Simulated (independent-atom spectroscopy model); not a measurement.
Electron backscattering and penetration of CsGeI₃

Material: CsGeI₃, density 4.55 g/cm³ (from a cell in the Crystallography Open Database). Simulated by single-scattering Monte Carlo in a thick homogeneous target (6000 tracks per energy, so values carry statistical noise): Dirac partial-wave elastic cross sections of free atoms and continuous slowing down by the Joy-Luo formula, without straggling or secondary electrons. Tracks are followed down to 3 % of the beam energy or 100 eV, whichever is larger.

Beam tilt 30° from the normal.

```csv
beam (keV),backscatter coefficient,mean exit energy / beam energy,depth holding 99 % of tracks (nm),median deposition depth (nm),radius holding 90 % of exits (nm)
2,0.42,0.72,69,18,34
3,0.42,0.73,120,32,59
7,0.43,0.74,400,110,210
```

Run: 0.32 s of CPU time on 1 thread of Intel(R) Xeon(R) Processor @ 2.60GHz (shared host), peak memory 0.87 GiB.
